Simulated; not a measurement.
# Data sheet: TbAs (DFT)

TbAs:
```yaml
crystal:
  lattice:
    - [0.00000, 2.87520, 2.87520]
    - [2.87520, 0.00000, 2.87520]
    - [2.87520, 2.87520, 0.00000]
  atoms:
    - { symbol: Tb, position: [0.50000, 0.50000, 0.50000], spin: 5.9 }
    - { symbol: As, position: [0.00000, 0.00000, 0.00000], spin: 0.0 }
```

Space group Fm-3m (No. 225), rock salt; conventional cell a = 5.750 Å, b = 5.750 Å, c = 5.750 Å, α = 90.00°, β = 90.00°, γ = 90.00°.

Method: the unnamed program at the PBEsol level (PAW). Structure relaxed to zero pressure with the same functional. Other levels are named where they apply.

### Cell and energy

```
Property             Result
---------------  ----------
Volume per atom    23.77 Å³
Density          8.17 g/cm³
```

### Electronic structure

```
Item                                                                        Value
------------------------------------  -------------------------------------------
Electronic character                                            metallic (no gap)
Density of states at the Fermi level  1.5 states/eV per atom (mean over ±0.08 eV)
```

### Magnetism

```
Quantity                                             Value
----------------------------------------  ----------------
Magnetic order                               ferromagnetic
Net moment                                2.99 μB per atom
```

### Charges

```
Property                      Value
-------------  --------------------
Bader charges  Tb +1.51, As -1.51 e
```

The workflow started from an entry of the Crystallography Open Database (COD). Its standing as an ambient phase is unchecked. The cell was relaxed with PBEsol under the symmetry of its start; its stability against distortions is not shown here. Magnetic state: ferromagnetic, the only order run, not a proven ground state. The cell computed holds one magnetic atom, so no antiferromagnetic order was within reach. The 4f shell is in the valence, and the state reached may lie above the lowest one. No Hubbard U is applied. Scalar-relativistic: spin–orbit coupling is off unless named, which matters more the heavier the elements.

Potentials: the later of the program's two PAW sets.
